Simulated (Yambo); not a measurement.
Yambo run on Ga₂AsP (space group R3m, No. 160). The wavefunctions are norm-conserving PBE (stringent potentials; Quantum ESPRESSO, 114 Ry, without SOC) ones on a 4×4×4 mesh (35 occupied bands); a = 6.794 Å, b = 6.794 Å, c = 6.794 Å, α = 33.58°, β = 33.58°, γ = 33.58°.

Yambo input:

```
rim_cut
gw0
dyson
el_el_corr
HF_and_locXC
cohsex
em1s
RandQpts= 1000000
RandGvec= 1 Ry
EXXRLvcs= 114 Ry
VXCRLvcs= 456 Ry
Chimod= "HARTREE"
% BndsRnXs
 13 | 255 |
%
NGsBlkXs= 12 Ry
% LongDrXs
 1.0 | 1.0 | 1.0 |
%
ExtendOut
% QPkrange
 1 | 1 | 35 | 36 |
%
```

k points by index: 1 = Γ.

The o-*.qp file then holds:

```
#    K-point    Band    Eo [eV]    E [eV]    E-Eo [eV]    Vxc [eV]    Vnlxc [eV]    Sc|Eo [eV]    Re(Z)    Im(Z)
#
    1    35    0.000000    -2.669013    -2.669013    -14.10348    -15.79487    -0.977625    1.000000    0.000000
    1    36    1.017375    -0.675725    -1.693100    -12.92900    -8.857847    -5.764253    1.000000    0.000000
```
(The two width columns are left out.) Convergence of these settings isn't established.

Geometry relaxed with PBEsol.

The structure is a Materials Project entry; no match was found in the copy of COD used, and its stability was not checked.
